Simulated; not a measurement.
A starting guess for NbAg:

```
CELL_PARAMETERS angstrom
      4.61836     0.00000     0.00000
      0.00000     3.05694     0.00000
      0.00000     0.00000     4.71432
ATOMIC_POSITIONS crystal
  Ag 0.25000 0.00000 0.81200
  Ag 0.75000 0.00000 0.18800
  Nb 0.25000 0.50000 0.31300
  Nb 0.75000 0.50000 0.68700
```

Task: What pressure and largest force component does r²SCAN in a plane-wave PAW code find here?

Result: 10.4 GPa and 0.68 eV/Å.

Task: Cell and atoms are relaxed under the start's symmetry. What changes?

Result: The volume grows by 4.4 % and the energy changes by -174 meV/atom; space group Pmma. Structure at the end of this first relaxation, on a coarse k-mesh:
```
CELL_PARAMETERS angstrom
      4.76185     0.00000     0.00000
      0.00000     2.74799     0.00000
      0.00000     0.00000     5.31026
ATOMIC_POSITIONS crystal
  Ag 0.25000 0.00000 0.85417
  Ag 0.75000 0.00000 0.14583
  Nb 0.25000 0.50000 0.35165
  Nb 0.75000 0.50000 0.64835
```

The start of the workflow was typed in or built on a structure type; neither database checked (COD, Materials Project) lists it. Whether it is the stable phase at ambient conditions was not checked. The r²SCAN relaxation kept the symmetry of its start; its stability against distortions is not shown here. No spin polarisation was allowed. Its formation energy is positive at this level, so the cell may be metastable or incomplete.

Potentials: the earlier of the program's two PAW sets. The files were generated under PBE; for other functionals the program regenerates the frozen cores, and for LDA and PBEsol the local potential too.
